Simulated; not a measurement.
# GaSb, first-principles data

GaSb:
```
CELL_PARAMETERS angstrom
      0.00000     2.86925     2.86925
      2.86925     0.00000     2.86925
      2.86925     2.86925     0.00000
ATOMIC_POSITIONS crystal
  Sb 0.00000 0.00000 0.00000
  Ga 0.50000 0.50000 0.50000
```

Space group Fm-3m (No. 225), rock salt; conventional cell a = 5.7385 Å, b = 5.7385 Å, c = 5.7385 Å, α = 90.00°, β = 90.00°, γ = 90.00°.

Method: r²SCAN in a plane-wave PAW code. The cell and atoms are relaxed at this level. Other levels are named where they apply.

### Cell and energy

| Property | Value |
|---|---|
| Volume per atom | 23.62 Å³ |
| Density | 6.73 g/cm³ |
| Formation energy from the elements (no fitted shifts) | 62 meV/atom |

### Electronic structure

| Property | Result |
|---|---|
| Electronic character | metallic (no gap) |
| Density of states at the Fermi level | 0.50 states/eV per atom (mean over ±0.08 eV) |

### Mechanics

| Quantity | Value |
|---|---|
| Bulk modulus (Birch–Murnaghan fit) | 632 kbar |
| Pressure derivative B′ | 4.9 |
| Elastic constants (relaxed ions, GPa) | C11 = 127, C12 = 31.4, C44 = 11.3 |
| Mechanical stability | stable (all eigenvalues of C positive) |
| Hill bulk and shear moduli | 63.3 and 21.1 GPa |
| Young's modulus | 57.0 GPa |
| Poisson's ratio | 0.35 |
| Debye temperature from the elastic constants | 207 K |

A made-up cell: these elements were put on the sites of a structure type; neither database checked (COD, Materials Project) lists it. It is not the phase usual at ambient conditions (space group No. 216). The cell was relaxed with r²SCAN under the symmetry of its start; whether a distortion lowers the energy is not shown. As this level gives no gap, shear constants depend on the k-mesh and smearing (Fermi–Dirac, 0.1 eV here). The references are the lowest solids computed at this level, not always the standard phases. Spin–orbit coupling is left out wherever it is not named.

Potentials: the later of the program's two PAW sets.
